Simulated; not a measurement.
Crystals of one structure type (CsCl type) and one family of elements, relaxed and computed with DFT-r²SCAN with PAW potentials.

```
crystal  V (Å³/atom)  K_Hill (GPa)
-------  -----------  ------------
TaN            10.22           336
NbP            15.00           196
TaAs           16.37             ?
NbAs           16.52           175
```

Q: Fit a straight line to ln K against ln V and predict the withheld value.

A: Least squares on the 3 shown rows: ln K = -1.37 × ln V + (8.999), with a scatter of 1 %. For TaAs this gives 176. The run itself gave 190, outside the scatter: the line misses something about this case.

Constructed cells (a structure type filled with these elements, in neither database checked): TaN, CsCl type; NbP, CsCl type; TaAs, CsCl type; NbAs, CsCl type. None of the four has the CsCl type as its usual ambient phase. All cells were relaxed under the symmetry of their starts (and spin orders); stability against distortions was not tested throughout. Rows with no word on spin ran without spin polarisation. Scalar-relativistic: spin–orbit coupling is off unless named, which matters more the heavier the elements.

Potentials: the later of the program's two PAW sets.
